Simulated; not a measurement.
From formation energies to a reaction energy: CsTl2H3

Theory: DFT PBE, scalar-relativistic, plane waves, PAW. All cells share a 420 eV cutoff and Γ-centred k meshes spaced at most about 0.3 Å⁻¹ (about 0.25 or finer for metals, 2π included). No spin polarisation.

Formation energies are uncorrected and refer to the elements' standard structures at the same level (H₂ as a molecule).

These are static total energies at zero pressure. Spin–orbit coupling, which can matter for Tl, is left out. With hydrogen, zero-point motion can shift formation energies by some tens of meV/atom.

A trial structure of CsTl2H3 (reached from: Mn3Te2Se type (Immm); relaxed: space group Immm (No. 71), a = 4.077 Å, b = 5.724 Å, c = 12.051 Å) has a formation energy of 0.265 eV/atom. At its composition the lowest mixture among the elements and 1 reference phase computed alike (others may be missing) consists of these:

| phase | source | ΔE_f (eV/atom) |
| --- | --- | --- |
| Tl (solid) | element | -0.006 |
| H2 (gas) | element | 0.000 |
| CsH (Fm-3m) | textbook type | -0.161 |

The lowest database cell of Tl (-0.006) lies slightly below the reference, hence the non-zero entry.

Question: Write the balanced decomposition and find its energy per atom, per formula unit and per mole of formula units.

Answer: Balancing Cs, Tl and H gives CsTl2H3 → 2 Tl + H2 + CsH. The left side holds 6 atoms, and the products take 2/6 (Tl), 2/6 (H2) and 2/6 (CsH) of them. The mixture therefore lies at 2/6 × (-0.006) + 2/6 × (0.000) + 2/6 × (-0.161) = -0.056 eV/atom. The reaction energy is -0.056 − (0.265) = -0.321 eV/atom. Times 6 atoms that is -1.926 eV per CsTl2H3, and times 96.485 it is -186 kJ per mole of CsTl2H3. Decomposition is downhill, so the trial structure is unstable against this mixture. Entropy of the gas would favour the products further at finite temperature.
